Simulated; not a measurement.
**C: forces and stress**

Structure: C in a typed cell, space group Imma, 2 atoms, 5.67 Å³ an atom.

```
C
1.0
     0.00000    1.78350    1.78350
     1.78350    0.00000    1.78350
     1.78350    1.78350    0.00000
C
2
Direct
  0.00000 0.00000 0.00000
  0.23458 0.26542 0.26542
```

Calculated by all-electron full-potential LAPW: r2SCAN, non-relativistic, point nuclei, basis target 0.025 meV an atom, typed sphere radii. Sampling: 2×2×2 Γ-centred k-points, fixed occupations. No spin polarisation. Zone sampling is far from converged. Atoms are numbered as listed.

Problem. What forces and stress does this run give?

Solution. 
Forces in eV/Å:
```
C1   3.205  0.000  0.000
C2  -3.205  0.000  0.000
```

Pressure 30.73 GPa; stress xx yy zz yz xz xy (GPa, compression positive): 29.50 31.35 31.35 -8.76 0.00 0.00.

Cost: the r2SCAN single point behind this (2 atoms in its input) took 7 s on one thread (processor not recorded). The host was shared, and the program was a development build.
